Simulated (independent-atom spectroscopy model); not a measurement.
**Angle-resolved photoemission from 1 nm PbS on GaAs**

Model calculation of the angle-resolved photoelectron peak ratio of a uniform film on a substrate, with effective attenuation lengths from TPP-2M inelastic mean free paths (nominal band gaps) corrected for elastic scattering by the single-scattering albedo, Dirac-Hartree-Slater cross sections, magic-angle geometry in the dipole approximation. Angles are from the surface normal. Film PbS (7.33 g/cm³) on GaAs (5.32 g/cm³), photon energy 1486.7 eV, peaks Pb 4d5/2 (film) and Ga 2p3/2 (substrate).

Attenuation lengths: 1.84 nm for the film peak in the film, 0.867 nm for the substrate peak in the film and 0.826 nm in the substrate.

The ratio is R = R∞·[1 − exp(−d/(L_f cos θ))]/exp(−d/(L_s cos θ)), with L_f and L_s the first two lengths and R∞ = 1.141 the ratio of the bulk signals, which holds the third.

```
emission angle (°)  film/substrate ratio
                 0                  1.51
                10                  1.56
                20                  1.71
                30                  2.01
                40                  2.61
                45                  3.12
                50                  3.91
                55                  5.21
```
